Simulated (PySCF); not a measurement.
A molecule has these computed properties:

```
Property                                                                                              Value
-----------------------------------------------------------------------------------------------  ----------
highest occupied level (PBE0/def2-TZVPD, PySCF; gas phase, geometry B3LYP-D3(BJ)/def2-TZVP)       -19.41 eV
orbital gap (PBE/def2-TZVPD, PySCF; gas phase, geometry B3LYP-D3(BJ)/def2-TZVP)                     6.24 eV
mean static polarisability (PBE/def2-TZVPD, PySCF; gas phase, geometry B3LYP-D3(BJ)/def2-TZVP)   16.5 bohr³
orbital gap (PBE0/def2-TZVPD, PySCF; gas phase, geometry B3LYP-D3(BJ)/def2-TZVP)                    9.25 eV
mean static polarisability (PBE0/def2-TZVPD, PySCF; gas phase, geometry B3LYP-D3(BJ)/def2-TZVP)  14.9 bohr³
highest occupied level (PBE/def2-TZVPD, PySCF; gas phase, geometry B3LYP-D3(BJ)/def2-TZVP)        -17.38 eV
```

Problem. Which substance is it?
A. AlF2+ (SMILES [F][Al+][F])
B. AlO (SMILES [O]=[Al], multiplicity 2)
C. H2AlF (SMILES [F][AlH2])
D. FZn (SMILES [F][Zn], multiplicity 2)

Solution. A, AlF2+ (SMILES [F][Al+][F]). The others differ: FZn (SMILES [F][Zn], multiplicity 2) has mean static polarisability 33.1 bohr³ (PBE0/def2-TZVPD, PySCF; gas phase, geometry r2SCAN-D4/def2-TZVPD) and mean static polarisability 33.6 bohr³ (PBE/def2-TZVPD, PySCF; gas phase, geometry r2SCAN-D4/def2-TZVPD); AlO (SMILES [O]=[Al], multiplicity 2) has mean static polarisability 46.3 bohr³ (PBE0/def2-TZVPD, PySCF; gas phase, geometry PBE0-D3(BJ)/def2-TZVPD) and mean static polarisability 44.0 bohr³ (PBE/def2-TZVPD, PySCF; gas phase, geometry PBE0-D3(BJ)/def2-TZVPD); H2AlF (SMILES [F][AlH2]) has highest occupied level -8.82 eV (PBE0/def2-TZVPD, PySCF; gas phase, geometry TPSSh-D3(BJ)/def2-TZVP) and mean static polarisability 28.2 bohr³ (PBE0/def2-TZVPD, PySCF; gas phase, geometry TPSSh-D3(BJ)/def2-TZVP).
